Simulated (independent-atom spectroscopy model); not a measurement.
# X-ray reflectivity of B₄C / CdTe / Ti / Si

Simulated: specular X-ray reflectivity by Parratt recursion with Névot-Croce roughness and Henke factors; no beam divergence or background; θ is the grazing angle of incidence, not 2θ. Photon energy 10000 eV; layers from the top.

```tsv
layer	density (g/cm³)	thickness (nm)	roughness of its top (nm)
B₄C	2.38	6.93	0.78
CdTe	5.37	2.55	0.39
Ti	4.15	2.74	0.58
Si	2.33	substrate	0.85
```

(θ (°), log₁₀ R): (0.100, -0.01), (0.150, -0.02), (0.200, -0.28), (0.250, -0.79), (0.300, -1.50), (0.350, -2.22), (0.400, -2.20), (0.450, -2.14), (0.500, -2.27), (0.550, -2.54), (0.600, -2.90), (0.650, -3.31), (0.700, -3.71), (0.750, -4.13), (0.800, -4.55), (0.850, -4.36), (0.900, -4.03), (0.950, -3.88), (1.000, -3.88), (1.050, -4.00), (1.100, -4.23), (1.150, -4.56), (1.200, -4.98), (1.250, -5.41), (1.300, -5.66), (1.350, -5.65), (1.400, -5.54), (1.450, -5.43), (1.500, -5.38), (1.550, -5.39), (1.600, -5.45), (1.650, -5.56), (1.700, -5.70), (1.750, -5.84), (1.800, -5.94), (1.850, -6.01), (1.900, -6.06), (1.950, -6.10), (2.000, -6.16), (2.050, -6.23), (2.100, -6.32), (2.150, -6.41), (2.200, -6.52), (2.250, -6.62), (2.300, -6.72), (2.350, -6.82), (2.400, -6.91), (2.450, -7.00), (2.500, -7.09), (2.550, -7.18), (2.600, -7.28), (2.650, -7.37), (2.700, -7.46), (2.750, -7.56), (2.800, -7.64), (2.850, -7.73), (2.900, -7.82), (2.950, -7.90), (3.000, -7.99), (3.050, -8.07)

The reflectivity stays below one half from 0.25° on. Away from its ends the grid shows 3 minima deeper than 0.02 in log₁₀ R, and log₁₀ R is -8.1 at 3.05°.
